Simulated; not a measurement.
TePb (rock salt, Fm-3m), DFT-PBE with PAW potentials. The conduction-band minimum lies at L, with 4 equivalent valleys. Second derivatives d²E/dk² of the lowest band at one valley (eV·Å²), along Cartesian directions:

| direction | d²E/dk² |
|---|---|
| [100] | 55.99 |
| [010] | 55.99 |
| [001] | 55.99 |
| [110] | 40.56 |
| [101] | 72.29 |
| [011] | 72.29 |

Problem. Find the principal effective masses, the density-of-states mass and the conductivity mass.

Solution. Off-diagonal terms follow from H_xy = H[110] − (H_xx + H_yy)/2, and m*/mₑ = 7.620 eV·Å² over each eigenvalue: 0.10, 0.11, 0.32. One valley's DOS mass (m₁m₂m₃)^(1/3) = 0.15, conductivity mass 3/(Σ 1/mᵢ) = 0.14 mₑ.

Problem. What effective density of states Nc follows at 300 K for parabolic valleys?

Solution. Nc = 2.509e19 × 4 × (0.15)^(3/2) ≈ 5.8e18 cm⁻³.

Symmetry was held in the PBE relaxation. The volume moved by -29 % from the start of the relaxation. Scalar-relativistic: spin–orbit coupling is off unless named, which matters more the heavier the elements.

Potentials: the later of the program's two PAW sets.

Edges and masses are those of Kohn–Sham bands, whose gap is no quasiparticle gap.
